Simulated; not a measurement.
Each is relaxed and computed with r²SCAN in a plane-wave PAW code. Which is the only metal?
A. AgCl, rock salt
B. K2PdC2, P-3m1 (K on 2d, Pd on 1a, C on 2c)
C. WC, rock salt
D. MgS, rock salt

C, WC, rock salt. WC: metal; K2PdC2: gap 1.58 eV; AgCl: gap 1.48 eV (indirect); MgS: gap 3.46 eV (indirect). Not the usual ambient phase: WC, rock salt. Standing as an ambient phase not checked: K2PdC2, P-3m1 (K on 2d, Pd on 1a, C on 2c). All cells were relaxed under the symmetry of their starts (and spin orders); stability against distortions was not tested throughout. Rows with no word on spin ran without spin polarisation. Spin–orbit coupling is left out wherever it is not named.

Potentials: the later of the program's two PAW sets.
